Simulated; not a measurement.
SnSe (rock salt)

```yaml
crystal:
  lattice:
    - [4.20738, 2.42913, 6.86912]
    - [0.00000, 2.42913, 6.86912]
    - [2.10369, -1.21457, 6.86912]
  atoms:
    - { symbol: Sn, position: [0.75000, 0.50000, 0.50000] }
    - { symbol: Sn, position: [0.25000, 0.50000, 0.50000] }
    - { symbol: Se, position: [0.00000, 0.00000, 0.00000] }
    - { symbol: Se, position: [0.50000, 0.00000, 0.00000] }
```

A phonon eigenvector at L = (0.5, 0.5, 0.5) is frozen into this cell: atom i moves by Q times the vector below, so Q is the largest atomic displacement, in Å. The cell is held. (q is in reciprocal vectors of the primitive cell; the cell shown is doubled to hold the pattern.)

| atom | x | y | z |
|---|---|---|---|
| Sn1 | 0.000 | 0.000 | 1.000 |
| Sn2 | 0.000 | 0.000 | -1.000 |

Atoms not listed stay in place.

Calculation: PBEsol (plane waves to 420 eV, PAW, scalar-relativistic). k mesh 10×10×10 (Γ-centred), Fermi-Dirac smearing 0.05 eV. SnSe was relaxed with its symmetry unable to fall. The relaxation of SnSe began in P3_121 and ended in this group. This is one of several known forms of SnSe; the measured ambient cells at hand have space group No. 62.

At one point of the scan the forces (eV/Å) are:

```csv
atom,Fx,Fy,Fz
Sn1,0.000,0.000,-0.522
Sn2,0.000,0.000,0.522
Se3,0.000,0.000,0.000
Se4,0.000,0.000,0.000
```

### Question
Which point is it?
A. Q = 0.083 Å
B. Q = 0.017 Å
C. Q = 0.033 Å
D. Q = 0.067 Å

### Answer
D, Q = 0.067 Å

(For displaced atoms, the force is minus the slope of the energy, and its curvature is a force constant, which sets phonon frequencies.)
